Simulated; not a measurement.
# Fields on a plane of AlWB (space group Cmcm)

```xyz
6
Lattice="1.5970 -6.9572 0.0000 1.5970 6.9572 0.0000 0.0000 0.0000 3.1006" Properties=species:S:1:pos:R:3 pbc="T T T"
Al     1.5970    -2.7787     0.7752
Al     1.5970     2.7787     2.3255
B      1.5970    -0.4770     0.7752
B      1.5970     0.4770     2.3255
W      1.5970     5.7056     2.3255
W      1.5970    -5.7056     0.7752
```

The slice is a (010) plane (indices of the conventional cell) through the point (0.910, 0.090, 0.250) (fractional), spanned by u = [001] and v = [110] in vectors of this cell: u (3.10 Å) and v (3.19 Å, at 90° to u). It covers one period; positions are fractions (u, v).

Atoms on it: W at (0.00, 0.00). Other atoms lie within 1 Å of the plane.

These are PBEsol (plane waves to 420 eV, PAW, scalar-relativistic) values and carry that method's errors. k mesh 15×15×15. Near the nuclei the fields are pseudised (PAW); where an atom keeps semicore shells as valence, they peak there. AlWB is run without spin polarisation. AlWB was relaxed with its symmetry unable to fall. Spin-orbit coupling is left out, though W is heavy.

```
|8999998764211000000112467899999|
|9999998754211000000112457899999|
|9999998653211000000112356899999|
|9999987643211000000112346789999|
|9999876542211000000112245678999|
|8888765432111000000111234567888|
|7776654322111110011111223456677|
|6655443221111111111111122344556|
|4443322211111111111111112223344|
|2222211111111111111111111112222|
|1111111111111111111111111111111|
|0000001111111111111111111100000|
|0000000111111122221111111000000|
|0000000011111222222111110000000|
|0000000011111222222111110000000|
|0000000011112222222211110000000|
|0000000011111222222111110000000|
|0000000011111222222111110000000|
|0000000111111122221111111000000|
|0000001111111111111111111100000|
|1111111111111111111111111111111|
|2222211111111111111111111112222|
|4443322211111111111111112223344|
|6655443221111111111111122344556|
|7776654322111110011111223456677|
|8888765432111000000111234567888|
|9999876542211000000112245678999|
|9999987643211000000112346789999|
|9999998653211000000112356899999|
|9999998754211000000112457899999|
|8999998764211000000112467899999|
|8899998764211000000112467899998|
```
Scale: ten equal steps from -0.59 (start of '0') to 0.73 (end of '9'), in the order '0123456789'. Values: log₁₀ of the valence density in e/Å³. The map has 31 points along u (one character each, u = 0 at the left) and 32 along v (v = 0 in the bottom row). The scale is logarithmic, as a density can span decades between atoms and voids.

```
|xxxx799853101233332101358997xxx|
|xxxx899852101234432101258998xxx|
|xxx89997421112344321112479998xx|
|x789998642112345543211246899987|
|9999987531112455554211135789999|
|9999875321123556655321123578999|
|8877653211234667766432112356778|
|5554322112346677776643211223455|
|2222111123466788887664321111222|
|0000011234567888888765432110000|
|0000012345678889988876543210000|
|0000123456788899998887654321000|
|0111234567788888888887765432111|
|1122345667888888888888766543221|
|2233445677888888888888776544332|
|2333455677888888888888776554333|
|2233445677888888888888776544332|
|1122345667888888888888766543221|
|0111234567788888888887765432111|
|0000123456788899998887654321000|
|0000012345678889988876543210000|
|0000011234567888888765432110000|
|2222111123466788887664321111222|
|5554322112346677776643211223455|
|8877653211234667766432112356778|
|9999875321123556655321123578999|
|9999987531112455554211135789999|
|x789998642112345543211246899987|
|xxx89997421112344321112479998xx|
|xxxx899852101234432101258998xxx|
|xxxx799853101233332101358997xxx|
|xxxx799863100133331001368997xxx|
```
Scale: ten equal steps from 0.14 (start of '0') to 0.72 (end of '9'), in the order '0123456789'. Values: electron localisation function (ELF). The map has 31 points along u (one character each, u = 0 at the left) and 32 along v (v = 0 in the bottom row). Points within 0.4 Å of a nucleus are blanked (x), as the pseudised field means little there.
